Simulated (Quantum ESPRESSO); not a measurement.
**Electric field gradients in Mg$_{2}$SeS (changed cell)**

```
CELL_PARAMETERS angstrom
      4.15986     0.00000     0.00000
     -2.07993     3.60254     0.00000
      0.00000     0.00000     6.70192
ATOMIC_POSITIONS crystal
  Mg 0.66667 0.33333 0.51001
  Mg 0.33333 0.66667 0.98601
  S  0.66667 0.33333 0.87902
  Se 0.33333 0.66667 0.37496
```
The cell was made here from a computed Materials Project entry: one of 2 Se replaced by S, cell and atoms relaxed (PBE without dispersion, pw.x of a modified build of Quantum ESPRESSO, symmetry kept). The parent is MgSe in P6₃mc; whether this form has been observed was not checked. The swapped cell is a model, not a known phase. Stability against distortions was not tested.

Computed: field gradients by a PBE PAW density (pw.x of Quantum ESPRESSO, JTH datasets) with the all-electron reconstruction of Petrilli and co-workers, 20 Ha, k-mesh 6×6×4 through Γ.

| site | site symmetry | Vzz (10²¹ V/m²) | η_Q | ∣C_Q∣ (MHz) |
|---|---|---|---|---|
| Mg1 (atom 1) | 3m | -0.20 | 0.00 | 0.94 (²⁵Mg) |
| Mg2 (atom 2) | 3m | 0.37 | 0.00 | 1.77 (²⁵Mg) |
| S (atom 3) | 3m | -1.13 | 0.00 | 1.86 (³³S) |
| Se (atom 4) | 3m | 2.43 | 0.00 | – |

Quadrupole moments taken as inputs (sizes, barn, from the tables of PySCF and pymatgen): ²⁵Mg 0.199, ³³S 0.0678.

Principal values are ordered |Vxx| ≤ |Vyy| ≤ |Vzz|, η = (Vxx − Vyy)/Vzz, and C_Q = eQVzz/h is given by its size. Cores are frozen. Against all-electron runs on small test molecules, this scheme's |Vzz| missed by −3 % on S. Mg, Se had no test against all-electron runs.
